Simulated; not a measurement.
Molecular dynamics on a 2×2×2 supercell (16 atoms) of LuSb (rocksalt), relaxed with r2SCAN. Forces come from PBEsol in a PAW code: Langevin thermostat and barostat (NPT), 800 K, steps of 1.5 fs. Spin polarisation is off, nuclei are classical, and the run is far too short for thermal averages.

```yaml
crystal:
  lattice:
    - [0.0, 6.0788457363, 6.0788457363]
    - [6.0788457363, 0.0, 6.0788457363]
    - [6.0788457363, 6.0788457363, 0.0]
  atoms:
    - { symbol: Lu, position: [0.0, 0.0, 0.0] }
    - { symbol: Sb, position: [0.25, 0.25, 0.25] }
    - { symbol: Lu, position: [0.0, 0.0, 0.5] }
    - { symbol: Sb, position: [0.25, 0.25, 0.75] }
    - { symbol: Lu, position: [0.0, 0.5, 0.0] }
    - { symbol: Sb, position: [0.25, 0.75, 0.25] }
    - { symbol: Lu, position: [0.0, 0.5, 0.5] }
    - { symbol: Sb, position: [0.25, 0.75, 0.75] }
    - { symbol: Lu, position: [0.5, 0.0, 0.0] }
    - { symbol: Sb, position: [0.75, 0.25, 0.25] }
    - { symbol: Lu, position: [0.5, 0.0, 0.5] }
    - { symbol: Sb, position: [0.75, 0.25, 0.75] }
    - { symbol: Lu, position: [0.5, 0.5, 0.0] }
    - { symbol: Sb, position: [0.75, 0.75, 0.25] }
    - { symbol: Lu, position: [0.5, 0.5, 0.5] }
    - { symbol: Sb, position: [0.75, 0.75, 0.75] }
kpoints:
  mp_grid: { grid: [2, 2, 2] }
hamiltonian:
  xc: pbesol
scf:
  occupations: { method: fermi_dirac, width: 0.069 }
md:
  ensemble: npt_langevin
  temperature: 800
  timestep: 1.5
  n_steps: 20
  initial_velocities: maxwell_boltzmann
  seed: 7788
```

Run as `dft run input.yaml --threads 4 --pin off --max-ram 3686MiB --backend cpu --events-out ev --progress --plain --runs-dir out`.

Q: It ran on 4 threads of Arm Neoverse V2, on a shared host, load about 0.3 per core. About how long did it take, and how much host memory at the peak?

A: About 4.2 min, with a peak of 2.5 GiB.

```csv
step,t (fs),T (K),free energy F from step 0 (meV/atom),kinetic energy (meV/atom),pressure (GPa),volume (Å³/atom),largest force (eV/Å)
0,0,750,0.0,96.9,-2.06,28.08,0.00
1,1.5,797,0.1,103.0,-2.04,28.08,0.07
2,3,800,0.4,103.4,-2.03,28.08,0.13
3,4.5,854,0.7,110.3,-1.98,28.07,0.20
4,6,899,1.2,116.3,-1.92,28.06,0.27
5,7.5,890,1.9,115.1,-1.87,28.04,0.34
6,9,960,2.7,124.0,-1.78,28.02,0.41
7,10.5,880,3.8,113.7,-1.75,28.00,0.48
8,12,937,5.0,121.1,-1.64,27.97,0.56
9,13.5,998,6.3,129.0,-1.50,27.94,0.64
10,15,873,7.9,112.9,-1.44,27.90,0.73
11,16.5,812,9.6,105.0,-1.35,27.86,0.82
12,18,761,11.4,98.4,-1.25,27.82,0.91
13,19.5,710,13.4,91.8,-1.14,27.78,1.01
14,21,720,15.5,93.1,-1.02,27.75,1.10
15,22.5,736,17.9,95.2,-0.89,27.71,1.20
16,24,729,20.4,94.2,-0.76,27.67,1.30
17,25.5,696,23.0,89.9,-0.61,27.62,1.40
18,27,638,25.7,82.4,-0.48,27.58,1.51
19,28.5,604,28.6,78.1,-0.33,27.53,1.61
20,30,541,31.6,69.9,-0.21,27.48,1.72
```


Positions (Å) and forces (eV/Å) at step 20:
```
cell (Å): 0.000 6.036 6.036; 6.036 0.000 6.036; 6.036 6.036 0.000
Lu   0.125  -0.065  -0.003    -1.013   0.315   0.369
Sb   3.041   3.066   3.029    -0.049  -0.336  -0.048
Lu   2.995   3.064  -0.017     0.418  -0.098   0.041
Sb   5.991   6.081   3.101     0.216  -0.445  -0.461
Lu   3.124   0.086   3.039    -0.770  -0.332  -0.189
Sb   6.134   3.033   5.861    -0.640  -0.159   1.585
Lu   6.051   2.995   3.094     0.031   0.228  -1.353
Sb   9.056   6.081   6.011     0.178  -0.265   0.284
Lu  -0.017   2.981   2.986     0.255  -0.144  -0.161
Sb   2.950   5.991   6.016     0.957   0.307   0.484
Lu   2.875   5.995   3.087     0.906   0.199  -0.572
Sb   5.997   9.079   6.003     0.255  -0.317   0.281
Lu   3.053   3.000   6.106    -0.100   0.023  -0.451
Sb   6.035   5.944   9.047    -0.211   0.453   0.117
Lu   6.045   6.042   6.080    -0.075   0.120  -0.301
Sb   9.114   8.981   9.015    -0.357   0.451   0.376
```
